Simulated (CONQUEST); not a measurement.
Input and output of a self-consistent single point for TaN (Amm2, 4 atoms in the cell; from Materials Project mp-1459, changed as shown) (CONQUEST).

All values come from this method and carry its errors: CONQUEST with LDA (PW92), numerical atomic orbitals double-zeta with polarisation (the shipped basis), PseudoDojo norm-conserving potentials made for LDA.

The change in words: lattice vector a scaled by 0.98. Reference geometry (P-6m2):
```
CELL_PARAMETERS angstrom
      2.91084     0.00000     0.00000
      0.00000     5.04171     0.00000
      0.00000     0.00000     2.86157
ATOMIC_POSITIONS crystal
  Ta 0.00000 0.00000 0.50000
  Ta 0.50000 0.50000 0.50000
  N  0.50000 0.16667 0.00000
  N  0.00000 0.66667 0.00000
```

Reference input (self-consistent single point, DFT, LDA (PW92), numerical atomic orbitals double-zeta with polarisation (the shipped basis), PseudoDojo norm-conserving potentials made for LDA): basis = DZP; Diag.MPMeshX, Y, Z = 6 3 6; potentials = PseudoDojo norm-conserving LDA; Grid.GridCutoff = 175 Ha; DM.SolutionMethod = diagon; Diag.kT = 0.003675 Ha; Diag.GammaCentred = true; minE.SCTolerance = 1.0e-06; SC.MaxIters = 100; SC.LinearMixingFactor = 0.3; SC.KerkerPreCondition = true; SC.KerkerFactor = 0.3 1/bohr. This run's input differs from it in these lines:

```diff
@@ -32,3 +32,3 @@
 # file: input.coords
-     5.500680944      0.000000000      0.000000000
+     5.390666758      0.000000000      0.000000000
      0.000000000      9.527458659      0.000000000
```

Log, with long lists cut:

```
    PulayMixSC: Starting Pulay mixing, A_up =  0.300 A_dn =  0.300
    PulayMixSC: Spin non-polarised calculation.
    PulayMixSC: with Kerker preconditioning, q0 =  0.300
          Harris-Foulkes Energy            :     -4117.456489158452314 eV
          Free Energy (E-TS)               :     -4117.463310599138822 eV
    PulayMixSC: Pulay iteration     1 residual:              0.68790E-02
          Harris-Foulkes Energy            :     -4116.046866072515513 eV
          Free Energy (E-TS)               :     -4116.053555231616883 eV
    PulayMixSC: Pulay iteration     2 residual:              0.44240E-02
   [... lines left out ...]
          Free Energy (E-TS)               :     -4114.954397390802114 eV
    PulayMixSC: Pulay iteration     9 residual:              0.48106E-05
          Harris-Foulkes Energy            :     -4114.945357619344577 eV
          Free Energy (E-TS)               :     -4114.954388852335796 eV
    PulayMixSC: Pulay iteration    10 residual:              0.16498E-05
          Harris-Foulkes Energy            :     -4114.945358838840548 eV
          Free Energy (E-TS)               :     -4114.954389752780116 eV
    PulayMixSC: Pulay iteration    11 residual:              0.37151E-06
    PulayMixSC: Reached SCF tolerance of  0.37151E-06 after     11 iterations
      | Number of electrons      =        36.000001
      | GS Energy as E-(1/2)TS   =     -4114.949874295810332 eV
      | Free Energy as E-TS      =     -4114.954389752780116 eV
      |* Harris-Foulkes energy   =     -4114.945358838840548 eV
      |* DFT total energy        =     -4114.945358828833378 eV

    force: Forces on atoms (eV/a0)
    force:  Atom   X              Y              Z
    force:     1  -0.0000011897  -0.0510756216   0.0000000000
    force:     2  -0.0000011897  -0.0510756216  -0.0000000000
    force:     3  -0.0019238790   0.0495856435  -0.0000000000
    force:     4  -0.0019238790   0.0495856434  -0.0000000000

    force: Maximum force :        0.05107562(eV/a0) on atom         1 in y direction
    force: Force Residual:        0.05035453 eV/a0
    force: Total stress:        -14.28122304    -4.03597402    -0.36228722 GPa
    force: Average pressure:      6.22649476 GPa

    get_E_and_F: Change in energy during last step of electronic optimisation: -0.44816E-07
```

The run converged in 11 iterations. CONQUEST prints the stress tensor with tension positive. Against the reference run the free energy goes up by 8.6 meV/atom and the pressure goes from -1.58 to 6.23 GPa.

The program uses no crystal symmetry, so grid and mesh can part values that symmetry would make equal. The atom-centred basis is finite, which shifts total energies and pressures against plane waves. The structure comes from a collection of computed structures, made at another level of theory; the collection holds predicted forms beside known ones. Its lattice was then scaled. No clean gap shows at this smearing width and mesh (spacing up to 0.42 Å⁻¹); the mesh is coarse for partly filled bands, so the values carry mesh errors.

Cost on one core: around 2.9 core-minutes (rough).
